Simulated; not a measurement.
CoPtW:
```yaml
crystal:
  lattice:
    - [2.73992, 0.00000, 0.00000]
    - [-1.36996, 2.37284, 0.00000]
    - [0.00000, 0.00000, 6.54855]
  atoms:
    - { symbol: Co, position: [0.00000, 0.00000, 0.99568] }
    - { symbol: Pt, position: [0.33333, 0.66667, 0.32729] }
    - { symbol: W, position: [0.66667, 0.33333, 0.67703] }
```
The run is spin-polarised; directions of the spins, atom by atom: ↑ 0 0.

Relaxed with r²SCAN. Special points in fractions of this cell's reciprocal vectors: Γ (0.000, 0.000, 0.000); M (0.500, 0.000, 0.000); K (0.333, 0.333, 0.000); A (0.000, 0.000, 0.500); L (0.500, 0.000, 0.500); H (0.333, 0.333, 0.500).

Task: List the band energies nearest the Fermi level at these points for the unnamed program at the r²SCAN level (PAW).

Result: In eV from the Fermi level; about four levels below and three above (degenerate sets whole), none deeper than 8.9 eV; … stands for higher levels left out; points with the same levels are listed once.

| k | below | above |
|---|---|---|
| Γ ↑ | -1.51 -1.51 -0.08 -0.08 | 3.49 3.49 … |
| M ↑ | -2.43 -2.29 -1.78 -0.04 | 0.11 1.91 2.67 |
| K ↑ | -0.78 -0.71 -0.16 -0.12 | 1.53 4.07 5.83 |
| A ↑ | -2.37 -2.37 -1.96 -1.96 | 0.01 0.01 0.07 |
| L ↑ | -1.58 -1.03 -0.32 -0.03 | 0.18 2.24 2.87 |
| H ↑ | -2.59 -0.89 -0.69 -0.20 | 0.46 2.37 4.99 5.00 |
| Γ ↓ | -0.81 -0.81 -0.79 -0.47 -0.47 | 0.74 0.74 3.38 3.38 |
| M ↓ | -1.82 -0.95 -0.94 -0.01 | 1.07 1.57 1.94 |
| K ↓ | -2.39 -1.68 -0.30 -0.12 | 0.15 1.02 1.13 |
| A ↓ | -1.07 -0.41 -0.41 -0.14 | 0.74 0.74 3.54 3.54 |
| L ↓ | -0.86 -0.65 -0.48 -0.42 | 0.03 1.10 1.50 |
| H ↓ | -2.58 -2.12 -0.46 -0.17 | 0.48 1.12 1.28 |

Space group P3m1. The start of the workflow was typed in or built on a structure type; neither database checked (COD, Materials Project) lists it. Whether it is the stable phase at ambient conditions was not checked. Symmetry was held in the r²SCAN relaxation; whether a distortion lowers the energy is not shown. Magnetic state: ferromagnetic, the only order run, not a proven ground state. Other orbital occupations within this spin state were not tried. Spin–orbit coupling is left out wherever it is not named.

Potentials: the later of the program's two PAW sets.
